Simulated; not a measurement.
Input:

Input:
```yaml
crystal:
  lattice:
    - [4.3827941877, 0.0, 0.0]
    - [0.0, 4.3827941877, 0.0]
    - [0.0, 0.0, 4.3827941877]
  atoms:
    - { symbol: Co, position: [0.8541608648, 0.6458391352, 0.3541608648] }
    - { symbol: Co, position: [0.6458391352, 0.3541608648, 0.8541608648] }
    - { symbol: Co, position: [0.3541608648, 0.8541608648, 0.6458391352] }
    - { symbol: Co, position: [0.1458391352, 0.1458391352, 0.1458391352] }
    - { symbol: Si, position: [0.1564840803, 0.3435159197, 0.6564840803] }
    - { symbol: Si, position: [0.3435159197, 0.6564840803, 0.1564840803] }
    - { symbol: Si, position: [0.6564840803, 0.1564840803, 0.3435159197] }
    - { symbol: Si, position: [0.8435159197, 0.8435159197, 0.8435159197] }
kpoints:
  mp_grid: { grid: [9, 9, 9] }
hamiltonian:
  xc: r2scan
  pseudopotentials: { paw: { folder: ./paw }, kind: paw }
scf:
  occupations: { method: gaussian, width: 0.05 }
relax:
  f_tol: 0.01
  max_steps: 60
  cell: { stress_tol: 0.03 }
output: { eigenvalues: true }
```

Output (shortened):

```
Pseudopotential: Co, paw, valence charge 17
Pseudopotential: Si, paw, valence charge 4
Functional definition: r2SCAN
Crystal: 8 atoms, lattice volume = 84.189 Å³
Basis set: ecut = 500 eV, 2103 PW (Γ), exchange–correlation on 128×128×128 points (64 copies of the dense FFT grid, shifted against one another)
Bands: 51, of which v1, the nominal top of the filled ones, is band 42 counted from 1 (41 counted from 0)
Symmetry: 12 space group operations
Space group: P213 (ITA 198), of the structure as read, at distance tolerance 4.4e-5 Å
k-points: 45 of 729 (time reversal used)
SCF iter   1: F=—  HF=-23087.245011 eV  |F-HF|=—  |Δ(HF+E_count)|=         —  Δρ=1.23e-1  dr2=1.24e1  dr2_τ=3.81e-1  ethr=3.10e-3  ⟨swp⟩=6.8  Hψ=9075  notcnv=0  defer=5
preconditioner: auto → Kerker (q_TF=auto, 2.727 Å⁻¹)
SCF iter   2: F=—  HF=-23087.164406 eV  |F-HF|=—  |Δ(HF+E_count)|=   8.06e-2  Δρ=6.57e-2  dr2=2.03e0  dr2_τ=4.03e-2  ethr=3.10e-3  ⟨swp⟩=3.0  Hψ=4371  notcnv=0  defer=138
SCF iter   3: F=—  HF=-23086.680167 eV  |F-HF|=—  |Δ(HF+E_count)|=   4.84e-1  Δρ=5.02e-2  dr2=2.37e0  dr2_τ=1.11e-2  ethr=2.42e-3  ⟨swp⟩=4.0  Hψ=5062  notcnv=0  defer=141
SCF iter   4: F=—  HF=-23086.319344 eV  |F-HF|=—  |Δ(HF+E_count)|=   3.61e-1  Δρ=1.24e-2  dr2=1.17e-1  dr2_τ=6.17e-4  ethr=2.42e-3  ⟨swp⟩=2.0  Hψ=3108  notcnv=0  defer=141
SCF iter   5: F=—  HF=-23086.309661 eV  |F-HF|=—  |Δ(HF+E_count)|=   9.68e-3  Δρ=6.16e-3  dr2=2.92e-2  dr2_τ=1.19e-4  ethr=1.39e-4  ⟨swp⟩=3.0  Hψ=4264  notcnv=0  defer=138
SCF iter   6: F=—  HF=-23086.306477 eV  |F-HF|=—  |Δ(HF+E_count)|=   3.18e-3  Δρ=1.89e-3  dr2=1.88e-3  dr2_τ=1.51e-5  ethr=3.47e-5  ⟨swp⟩=2.7  Hψ=3390  notcnv=0  defer=138
SCF iter   7: F=—  HF=-23086.306654 eV  |F-HF|=—  |Δ(HF+E_count)|=   1.77e-4  Δρ=1.94e-4  dr2=2.45e-5  dr2_τ=4.37e-7  ethr=2.24e-6  ⟨swp⟩=2.4  Hψ=3267  notcnv=0  defer=138
SCF iter   8: F=—  HF=-23086.306630 eV  |F-HF|=—  |Δ(HF+E_count)|=   2.37e-5  Δρ=4.83e-5  dr2=1.52e-6  dr2_τ=1.19e-8  ethr=2.92e-8  ⟨swp⟩=2.0  Hψ=3328  notcnv=0  defer=138
SCF iter  10: F=-23086.306631 eV  HF=-23086.306631 eV  |F-HF|=2.95e-10  |Δ(HF+E_count)|=   2.43e-8  Δρ=3.20e-6  dr2=7.07e-9  dr2_τ=2.45e-10  ethr=1.19e-10  ⟨swp⟩=10.0  Hψ=11705  notcnv=0
SCF 1 converged in 10 iterations: F = -23086.306631 eV  dr2 = 7.07e-9
relax step   1: F+E_penalty+E_count = -23086.30663139 eV  Δ(F+E_penalty+E_count) = +0.000e0 eV  max|allowed force component| = 6.863e-3 eV/Å  Δτ_max = 0.0000 Å  P = -0.053 GPa  Ω = 84.189 Å³  (10 SCF iters, dr2 threshold 1.00e-7 eV, accepted)
Crystal: 8 atoms, lattice volume = 84.179 Å³
iter 1 solved again at ethr=4.81e-9 eV; its pass at ethr=3.10e-3 eV (dr2=4.04e-6 eV) is discarded
SCF iter   1: F=—  HF=-23086.306646 eV  |F-HF|=—  |Δ(HF+E_count)|=         —  Δρ=6.14e-5  dr2=3.76e-6  dr2_τ=2.19e-5  ethr=4.81e-9  ⟨swp⟩=2.0  Hψ=8574  notcnv=0
preconditioner: auto → Kerker (q_TF=auto, 2.727 Å⁻¹)
SCF iter   2: F=—  HF=-23086.306659 eV  |F-HF|=—  |Δ(HF+E_count)|=   1.30e-5  Δρ=3.57e-5  dr2=8.22e-7  dr2_τ=1.96e-8  ethr=4.48e-9  ⟨swp⟩=2.0  Hψ=4188  notcnv=0
SCF iter   3: F=—  HF=-23086.306659 eV  |F-HF|=—  |Δ(HF+E_count)|=   6.38e-8  Δρ=2.99e-5  dr2=5.97e-7  dr2_τ=6.91e-9  ethr=9.79e-10  ⟨swp⟩=2.2  Hψ=3456  notcnv=0
SCF iter   4: F=—  HF=-23086.306659 eV  |F-HF|=—  |Δ(HF+E_count)|=   8.01e-8  Δρ=1.08e-5  dr2=7.79e-8  dr2_τ=2.02e-9  ethr=7.11e-10  ⟨swp⟩=2.0  Hψ=3042  notcnv=0
SCF iter   5: F=—  HF=-23086.306659 eV  |F-HF|=—  |Δ(HF+E_count)|=   1.29e-8  Δρ=4.61e-6  dr2=9.72e-9  dr2_τ=3.17e-11  ethr=9.27e-11  ⟨swp⟩=2.6  Hψ=3862  notcnv=0
SCF iter   6: F=-23086.306659 eV  HF=-23086.306659 eV  |F-HF|=5.09e-11  |Δ(HF+E_count)|=   1.32e-9  Δρ=7.94e-7  dr2=3.75e-10  dr2_τ=1.47e-11  ethr=8.44e-12  ⟨swp⟩=4.0  Hψ=7966  notcnv=0
SCF 2 converged in 6 iterations: F = -23086.306659 eV  dr2 = 3.75e-10
relax step   2: F+E_penalty+E_count = -23086.30665862 eV  Δ(F+E_penalty+E_count) = -2.722e-5 eV  max|allowed force component| = 4.964e-3 eV/Å  Δτ_max = 0.0003 Å  P = -0.023 GPa  Ω = 84.179 Å³  energy of the carried Pulay correction = +4.741e-6 eV  (6 SCF …
Crystal: 8 atoms, lattice volume = 84.179 Å³
iter 1 solved again at ethr=9.89e-7 eV; its pass at ethr=3.10e-3 eV (dr2=8.31e-4 eV) is discarded
SCF iter   1: F=—  HF=-23086.306661 eV  |F-HF|=—  |Δ(HF+E_count)|=         —  Δρ=1.87e-6  dr2=1.68e-9  dr2_τ=4.40e-10  ethr=9.89e-7  ⟨swp⟩=2.8  Hψ=14361  notcnv=0
preconditioner: auto → Kerker (q_TF=auto, 2.727 Å⁻¹)
SCF iter   2: F=—  HF=-23086.306651 eV  |F-HF|=—  |Δ(HF+E_count)|=   9.88e-6  Δρ=1.14e-6  dr2=6.80e-10  dr2_τ=1.97e-10  ethr=2.00e-12  ⟨swp⟩=4.0  Hψ=7483  notcnv=0
SCF iter   3: F=—  HF=-23086.306651 eV  |F-HF|=—  |Δ(HF+E_count)|=  1.06e-10  Δρ=7.09e-7  dr2=2.78e-10  dr2_τ=4.48e-11  ethr=1.00e-12  ⟨swp⟩=2.0  Hψ=3125  notcnv=0
SCF iter   4: F=—  HF=-23086.306651 eV  |F-HF|=—  |Δ(HF+E_count)|=  5.46e-11  Δρ=4.44e-7  dr2=1.13e-10  dr2_τ=1.52e-12  ethr=1.00e-12  ⟨swp⟩=1.0  Hψ=2295  notcnv=0
SCF iter   5: F=-23086.306651 eV  HF=-23086.306651 eV  |F-HF|=1.09e-11  |Δ(HF+E_count)|=  1.82e-11  Δρ=2.02e-7  dr2=2.32e-11  dr2_τ=1.07e-13  ethr=1.00e-12  ⟨swp⟩=4.8  Hψ=10740  notcnv=0
SCF 3 converged in 5 iterations: F = -23086.306651 eV  dr2 = 2.32e-11
relax step   3: F+E_penalty+E_count = -23086.30665073 eV  Δ(F+E_penalty+E_count) = +7.884e-6 eV  max|allowed force component| = 4.958e-3 eV/Å  Δτ_max = 0.0000 Å  P = -0.023 GPa  Ω = 84.179 Å³  stress off target by 2.33e-2 GPa  SCF on the basis re-selected at …
basis re-selected at this cell: Δ(F+E_penalty+E_count) = +7.884e-6 eV, ΔP =  0.000 GPa vs the last step
the relaxation is at rest under the 12 symmetry operations that the run kept from its start: a minimum is not shown …
SCF converged after 5 iterations
Stability not checked: this state was not tested for a lower state beside it, because too few of the mixer's solves of this state at the end of the SCF gave a …
Free energy (F): -23086.306651 eV
Harris-Foulkes:  -23086.306651 eV  (|F-HF|=1.09e-11)
Internal energy: -23086.305013 eV  (E = F + TS)
E sigma→0 (E₀):  -23086.305832 eV
Entropy (-TS):   -0.001638 eV (-0.205 meV/atom)
Fermi energy:    17.224804 eV
--- Per-component energies (eV) ---
  E_band       = -994.898997
  E_kinetic    = 1373.084846
  E_local      = -13333.921867  (includes V_loc(G=0)·N_el)
  E_nonlocal   = 1852.258095
  E_hartree    = 6095.293663
  E_xc         = -570.492620
  E_vxc        = -740.511265  (∫ρ·V_xc dr)
  E_paw        = -8435.215658  (= ΣΔE_a)
  E_vpaw       = -2384.882755  (= ΣTr[D̂ρ^β])
  E_aug_tail   = -0.000258  (compensation charges beyond the density's cutoff)
  E_vtau       = 48.487579  (kinetic-family band-sum trace: ∫τ·v_τ [+ j·A + Jᵃ·Aᵃ] dr)
  E_ewald      = -10065.824659
  E_core_change = -1.486554  (= ΣΔE_core)
  E_smearing   = -0.001638  (= −TS)
  E_closure    = 0.000000  (closes the sum)
  Σ components = -23086.306651   (vs F -23086.306651, Δ=0.00e0)
  [band-id]    e_kinetic+e_local+e_nonlocal+2·e_hartree+e_vxc+e_vpaw+e_augmentation_tail+e_vtau = -994.898299   (vs E_band -994.898997, Δ=6.98e-4)
--- Forces (eV/Å), atoms counted from 1 ---
  atom   1  Co     0.00495810    -0.00495810     0.00495810
  atom   2  Co    -0.00495810     0.00495810     0.00495810
  atom   3  Co     0.00495810     0.00495810    -0.00495810
  atom   4  Co    -0.00495810    -0.00495810    -0.00495810
  atom   5  Si    -0.00330561     0.00330561    -0.00330561
  atom   6  Si     0.00330561    -0.00330561    -0.00330561
  atom   7  Si    -0.00330561    -0.00330561     0.00330561
  atom   8  Si     0.00330561     0.00330561     0.00330561
  max |Σ_I F_I| component: 1.32e-16 eV/Å
--- Stress (GPa, compression-positive) ---
       -0.023258       0.000000       0.000000
        0.000000      -0.023258       0.000000
        0.000000       0.000000      -0.023258
  P = ⅓ Tr σ = -0.0233 GPa (-0.233 kbar)
--- Band table (eV; the first three rows and the last of 45) ---
  k-point 0: bands = ["-81.0901", "-81.0762", "-81.0762", "-81.0762", "-43.0664", "-43.0664", "-43.0664", "-43.0163", "-43.0006", "-43.0006", "-43.0006", "-42.9576", "-42.9576", "-42.9392", "-42.9392", "-42.9392", "2.4976", "8.4510", "8.4510", "8.4510", …
  k-point 1: bands = ["-81.0897", "-81.0776", "-81.0761", "-81.0752", "-43.0706", "-43.0670", "-43.0609", "-43.0175", "-43.0070", "-43.0020", "-42.9928", "-42.9573", "-42.9562", "-42.9406", "-42.9402", "-42.9384", "2.5972", "7.7008", "8.5146", "9.0076", …
  k-point 2: bands = ["-81.0888", "-81.0793", "-81.0758", "-81.0746", "-43.0732", "-43.0685", "-43.0543", "-43.0209", "-43.0114", "-43.0052", "-42.9840", "-42.9565", "-42.9526", "-42.9430", "-42.9425", "-42.9384", "2.8939", "6.7729", "8.7017", "9.4698", …
  k-point 44: bands = ["-81.0808", "-81.0806", "-81.0787", "-81.0785", "-43.0628", "-43.0620", "-43.0570", "-43.0560", "-42.9956", "-42.9943", "-42.9863", "-42.9849", "-42.9405", "-42.9399", "-42.9368", "-42.9362", "6.5807", "6.8163", "7.2909", "7.4993", …
--- Relaxed structure (2 steps of the walk, 2 accepted, 1 SCFs on fresh bases) ---
  F+E_penalty+E_count = -23086.30665073 eV   max|allowed force component| = 4.958e-3 eV/Å   (the final SCF, on the basis selected at the relaxed cell)
  cell:  # Å, volume = 84.1795 Å³
    - [4.3826359530295, 0.0, 0.0]
    - [0.0, 4.3826359530295, 0.0]
    - [0.0, 0.0, 4.3826359530295]
  atoms:
    - { symbol: Co, position: [0.85420194277188, 0.6457980572281202, 0.35420194277187983] }
    - { symbol: Co, position: [0.6457980572281202, 0.35420194277187983, 0.85420194277188] }
    - { symbol: Co, position: [0.35420194277187983, 0.85420194277188, 0.6457980572281202] }
    - { symbol: Co, position: [0.14579805722812014, 0.14579805722812014, 0.14579805722812014] }
    - { symbol: Si, position: [0.15645157034981755, 0.3435484296501825, 0.6564515703498176] }
    - { symbol: Si, position: [0.3435484296501825, 0.6564515703498176, 0.15645157034981755] }
    - { symbol: Si, position: [0.6564515703498176, 0.15645157034981755, 0.3435484296501825] }
    - { symbol: Si, position: [0.8435484296501826, 0.8435484296501826, 0.8435484296501826] }
```

Cost: around 110 core-seconds (rough) on shared cores.

Space group P2_13. The r²SCAN relaxation kept the symmetry of its start. No spin polarisation was allowed.

Potentials: the earlier of the program's two PAW sets. The files were generated under PBE; for other functionals the program regenerates the frozen cores, and for LDA and PBEsol the local potential too.

The program is a plane-wave DFT code.
